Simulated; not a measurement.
In DFT-PBE with PAW potentials, Te₂Ru in the orthorhombic phase (Pnnm; Te on 4g, Ru on 2a) relaxes to a = 5.348 Å, b = 6.467 Å, c = 4.068 Å. Ru has 6 nearest neighbours from 2.65 Å (octahedral). Its formation energy from the elements is -0.31 eV/atom, with no fitted shifts.

The Kohn–Sham gap is 0.28 eV (indirect).

The workflow started from a Materials Project entry (that database holds measured and hypothetical structures alike); the Crystallography Open Database files this formula in space group No. 58, but the cells were not matched. Whether it is the stable phase at ambient conditions was not checked. Symmetry was held in the PBE relaxation; its stability against distortions is not shown here. No spin polarisation was allowed. The references are the lowest solids computed at this level, not always the standard phases. Spin–orbit coupling is left out wherever it is not named.

Potentials: the earlier of the program's two PAW sets.
